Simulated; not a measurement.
BaCaI4 (R-3m) from a database of computed structures, relaxed with r2SCAN, was run in a PAW code under altered settings. All numbers are computed, without spin polarisation but where a row says otherwise.

```
CELL_PARAMETERS angstrom
2.87619 1.66057 9.12595
-2.87619 1.66057 9.12595
0.00000 -3.32114 9.12595
ATOMIC_POSITIONS crystal
Ba 0.00000 0.00000 0.00000
Ca 0.50000 0.50000 0.50000
I 0.38051 0.38051 0.38051
I 0.13108 0.13108 0.13108
I 0.86892 0.86892 0.86892
I 0.61949 0.61949 0.61949
```

The base run's other keys:
```yaml
kpoints:
  mp_grid: { grid: [2, 2, 2] }
hamiltonian:
  xc: hse06
scf:
  occupations: { method: fixed }
  n_extra_bands: 5
```

It takes 15 iterations with 5137 plane waves at 420 eV and 4 k points, and leaves a mean stress of -0.06 GPa. The gap over this mesh is 3.937 eV. It ran on 4 threads of Intel(R) Xeon(R) Processor @ 2.50GHz (Skylake/Cascade Lake), with other jobs on the host.

Outcomes, with energy and stress as changes against the base:
```
                       setting    outcome  ΔF (meV/atom)  Δ mean stress (GPa)  gap on the mesh (eV)  iterations  wall time
     hamiltonian.xc: cam_b3lyp  converged              –                 +0.7                 6.653          18       91 s
scf.occupations: gaussian 0.05  converged            0.0                  0.0                 3.937          15       62 s
```
A dash marks a value that wasn't obtained or can't be compared. Stress is positive in compression. The base took 69 s. The base's mesh is coarse for a hybrid, so its own values aren't converged.

- hamiltonian.xc: cam_b3lyp. The mean stress moves by +0.7 GPa and the gap on the mesh by +2.717 eV (to 6.653). It's another functional on the same cell, so totals aren't comparable.

Within 1 meV an atom, 0.1 GPa and 0.005 eV of the base stay: scf.occupations: gaussian 0.05.

Spin-orbit coupling is left out, which matters wherever the heavy atoms make up the band edges.

The program warns that its thresholds are loose for a hybrid's stress.

The meshes of the hybrids are coarse, so their gaps aren't converged to the digits shown.
